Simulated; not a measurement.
Computed with DFT PBE, scalar-relativistic, plane waves, PAW. All cells share a 420 eV cutoff and Γ-centred k meshes spaced about 0.3 Å⁻¹ or finer (0.25 for metals, 2π included). No spin polarisation.

A search for WCl2F4 relaxed 26 candidates briefly (structure types from databases with the species swapped and cells proposed by chemical analogy, of up to 14 atoms) and refined the best few, then tested the leader with random kicks.

Energies over the elements count from the elements' standard structures at the same level (Cl₂, F₂ as molecules), with no fitted energy shifts.

Question: Which structure came out lowest?

Answer: Space group P-1 (No. 2), triclinic, a = 6.034 Å, b = 6.208 Å, c = 6.379 Å, α = 64.7°, β = 67.7°, γ = 61.9°. Around W lie 4 F at 1.86 Å and 2 Cl at 2.29 Å; Cl has 1 W at 2.29 Å; F on its first site is surrounded by 1 W at 1.86 Å; F on its second site is surrounded by 1 W at 1.86 Å. It came from a cell proposed by chemical analogy (P-1). The next of the refined candidates, in I4/mmm (No. 139), is level with it within the noise. Its energy over the elements is −2.119 eV/atom, and it has a gap of 3.00 eV on the mesh. Its phonons weren't computed. With its atoms moved at random it came back.

```cif
data_structure
_symmetry_space_group_name_H-M 'P-1'
_symmetry_Int_Tables_number 2
_cell_length_a 6.0336
_cell_length_b 6.2085
_cell_length_c 6.3787
_cell_angle_alpha 64.710
_cell_angle_beta 67.721
_cell_angle_gamma 61.887
_cell_volume 185.76
loop_
_atom_site_label
_atom_site_type_symbol
_atom_site_symmetry_multiplicity
_atom_site_Wyckoff_symbol
_atom_site_fract_x
_atom_site_fract_y
_atom_site_fract_z
_atom_site_occupancy
W1 W 1 a 0.00000 0.00000 0.00000 1
Cl1 Cl 2 i 0.24354 0.66838 0.26051 1
F1 F 2 i 0.29350 0.06572 0.79722 1
F2 F 2 i 0.94120 0.22416 0.15410 1
```

It is the lowest that this search found, not a proven ground state; larger cells weren't tried, and a mixture of other phases may lie lower. No dispersion correction is applied, so the spacing and binding between layers, chains or molecules are poorly described. Spin–orbit coupling, which can matter for W, is left out. Kohn–Sham gaps at this level usually fall short of measured ones. The runs of the search kept here took about 250 CPU minutes on Arm Neoverse V1, a shared host. Some candidate types were left out of the draw beforehand, so a known form may be missing.
